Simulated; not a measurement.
## V2P: distorted cells

Theory: DFT PBEsol, scalar-relativistic, plane waves, PAW.

Cutoff 420 eV; k points 6×10×4 on the computed 12-atom cell (Γ-centred); Gaussian smearing, width 0.10 eV; no spin polarisation.

Reference cell:

```xyz
12
Lattice="6.1427 0.0000 0.0000 0.0000 3.2623 0.0000 0.0000 0.0000 7.5302" Properties=species:S:1:pos:R:3 pbc="T T T"
V     3.3262    2.4468    6.2763
V     2.8165    0.8156    1.2539
V     0.2549    2.4468    5.0190
V     5.8878    0.8156    2.5112
V     5.2870    0.8156    7.0913
V     0.8557    2.4468    0.4389
V     2.2156    0.8156    4.2040
V     3.9271    2.4468    3.3262
P     1.5257    0.8156    6.4570
P     4.6170    2.4468    1.0732
P     4.5970    0.8156    4.8383
P     1.5457    2.4468    2.6919
```

Each variant moves atoms of this cell by the vectors given, if any (Å), and then applies a symmetric strain (tensor components, Cartesian axes). The reference cell isn't relaxed at this level. Energies are per atom at zero smearing, counted from the lowest variant. Pressure is positive in compression.

1. strain (xx yy zz yz xz xy, %) -7.03 -6.23 2.37 0.00 0.00 -3.32; moves: V1 (0.069, -0.069, -0.059); V2 (-0.074, -0.002, 0.004); V3 (0.074, 0.002, 0.004); V4 (-0.069, 0.069, -0.059); V5 (-0.156, -0.020, -0.013); V6 (0.050, 0.041, -0.009); V7 (-0.050, -0.041, -0.009); V8 (0.156, 0.020, -0.013); P9 (0.061, -0.062, 0.020); P10 (0.011, -0.031, 0.057); P11 (-0.011, 0.031, 0.057); P12 (-0.061, 0.062, 0.020)
2. no strain; moves: P10 (0.000, 0.150, 0.000)
3. strain (xx yy zz yz xz xy, %) 3.70 5.89 1.51 -5.90 -4.49 -6.00; moves: V1 (0.027, -0.035, -0.046); V2 (-0.027, 0.035, 0.046); V3 (0.018, -0.014, 0.043); V4 (-0.018, 0.014, -0.043); V5 (0.011, 0.002, -0.035); V6 (-0.011, -0.002, 0.035); V7 (-0.028, 0.067, -0.027); V8 (0.028, -0.067, 0.027); P9 (0.025, 0.012, 0.077); P10 (-0.025, -0.012, -0.077); P11 (0.030, 0.018, -0.003); P12 (-0.030, -0.018, 0.003)
4. strain (xx yy zz yz xz xy, %) -5.76 -4.97 0.63 0.00 2.03 0.00; moves: V1 (-0.113, 0.155, 0.018); V2 (0.113, 0.155, -0.018); V3 (-0.061, 0.006, 0.192); V4 (0.061, 0.006, -0.192); V5 (-0.180, -0.058, 0.266); V6 (0.180, -0.058, -0.266); V7 (0.228, -0.098, 0.031); V8 (-0.228, -0.098, -0.031); P9 (-0.070, -0.084, 0.034); P10 (0.070, -0.084, -0.034); P11 (0.310, 0.079, -0.112); P12 (-0.310, 0.079, 0.112)
5. strain (xx yy zz yz xz xy, %) 2.79 3.09 4.44 0.00 0.00 0.24; moves: V1 (0.043, 0.124, 0.057); V2 (-0.018, 0.047, -0.052); V3 (0.018, -0.047, -0.052); V4 (-0.043, -0.124, 0.057); V5 (0.207, -0.033, -0.104); V6 (-0.063, 0.083, -0.045); V7 (0.063, -0.083, -0.045); V8 (-0.207, 0.033, -0.104); P9 (-0.049, 0.118, 0.027); P10 (0.002, -0.103, 0.118); P11 (-0.002, 0.103, 0.118); P12 (0.049, -0.118, 0.027)

| variant | ΔE (meV/atom) | P (GPa) | largest force (eV/Å) | gap on mesh (eV) | space group |
| --- | --- | --- | --- | --- | --- |
| 1 | ? | ? | ? | ? | ? |
| 2 | 0.0 | -4.06 | 2.13 | 0 | P1 |
| 3 | 264.3 | -15.60 | 1.42 | 0 | P-1 |
| 4 | 672.9 | 42.15 | 10.02 | 0 | P2_1 |
| 5 | 242.0 | -16.75 | 3.81 | 0 | P2_1 |

**Question.** Give the withheld rows.

**Answer.**
```json
{"variant": "1", "ΔE (meV/atom)": "233.0", "P (GPa)": "29.46", "largest force (eV/Å)": "2.39", "gap on mesh (eV)": "0", "space group": "P2_1"}
```

Time and hardware: 5 timed runs behind this (PBEsol single point; inputs of 12 atoms) took 26 to 43 s of wall time each (median 27 s), on 2 threads (processor not recorded). Launch command: `dft run input.yaml --threads 2 --pin off --max-ram 2662MiB --backend cpu --events-out ev --progress --plain --runs-dir out`. The program was a development build.
